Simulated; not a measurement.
**Bi2Se3 — quadrupolar parameters**

The cell is an entry of the Crystallography Open Database (COD), ions relaxed with PBE at fixed cell.

```yaml
crystal:
  lattice:
    - [2.07150, 1.19598, 9.54533]
    - [-2.07150, 1.19598, 9.54533]
    - [0.00000, -2.39196, 9.54533]
  atoms:
    - { symbol: Bi, position: [0.40061, 0.40061, 0.40061] }
    - { symbol: Bi, position: [0.59939, 0.59939, 0.59939] }
    - { symbol: Se, position: [0.00000, 0.00000, 0.00000] }
    - { symbol: Se, position: [0.21115, 0.21115, 0.21115] }
    - { symbol: Se, position: [0.78885, 0.78885, 0.78885] }
```

Atoms are numbered from 1 in the order listed; like atoms form one site, named after its first atom.

Computed with an electronic-structure code: DFT, PBE, plane waves and PAW, scalar-relativistic, 420 eV cutoff, Γ-centred 9×9×9 k-points, Fermi–Dirac smearing 0.02 eV.

Conventions: |V_zz| ≥ |V_yy| ≥ |V_xx|, η = (V_xx − V_yy)/V_zz, C_Q = eQV_zz/h.

Bi-209: I = 9/2, Q = -516.0 mb. Quadrupole moments are those of Pyykkö's year-2017 table.

Task: Give the quadrupolar parameters of the distinct sites.

Result: 

```json
{"site": "Bi", "atoms (order as listed)": "1, 2", "first shell": "6 Se at 2.86–3.07 Å", "V_zz (10²¹ V/m²)": "0.67", "η": "0.00", "C_Q (MHz)": "-8.35"}
{"site": "Se3", "atoms (order as listed)": "3", "first shell": "6 Bi at 3.07 Å", "V_zz (10²¹ V/m²)": "7.30", "η": "0.00", "C_Q (MHz)": "–"}
{"site": "Se4", "atoms (order as listed)": "4, 5", "first shell": "3 Bi at 2.86 Å", "V_zz (10²¹ V/m²)": "-1.25", "η": "0.00", "C_Q (MHz)": "–"}
```

An axis of threefold or higher order runs through Bi, Se3 and Se4, so V_zz lies along it and η is zero.

Se has no stable isotope with a ground-state quadrupole moment in the table, so no C_Q is given.

Spin–orbit coupling is left out, which by the program's warning shifts gradients at and beside heavy atoms such as Bi by some per cent, and by up to a factor of two. With a gap of 0.2 eV on this mesh, small gradients can still move by 0.1 × 10²¹ V/m² or more as the k-mesh gets denser.

The run behind this (5 atoms in its input) took 44 s (wall time) on 4 threads of Arm Neoverse N1, with a peak memory of 0.84 GiB. Command: `dft run input.yaml --threads 4 --pin off --max-ram 8192MiB --backend cpu --events-out ev --progress --plain --runs-dir out`. The host was shared, so the time is rough. The program was a development build.
